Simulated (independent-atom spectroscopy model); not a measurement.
k-ratios are calculated against notional pure-element standards by Monte Carlo with 8000 tracks; absorption is included, secondary fluorescence is not, and H to Be give no line.

Problem. At 15 keV and take-off angle 40° a compound of density 8.241 g/cm³ gives the k-ratios Eu Lα 0.195, In Lα 0.615, Pd Lα 0.144. It holds only these elements. What is its simplest formula?

Solution. The composition follows by iterating the matrix correction: EuIn₄Pd, with mass fractions Eu 21.2 %, In 64.0 %, Pd 14.8 %. The matrix corrections, mass fraction over k-ratio, are Eu 1.09, In 1.04, Pd 1.03; the escaping fractions of the generated X-rays are Eu 0.91, In 0.85, Pd 0.82.

Run: 0.63 s of CPU time on 1 thread of Intel(R) Xeon(R) Processor @ 2.60GHz (shared host), peak memory 0.87 GiB. The time includes the standards where they had not yet been cached.
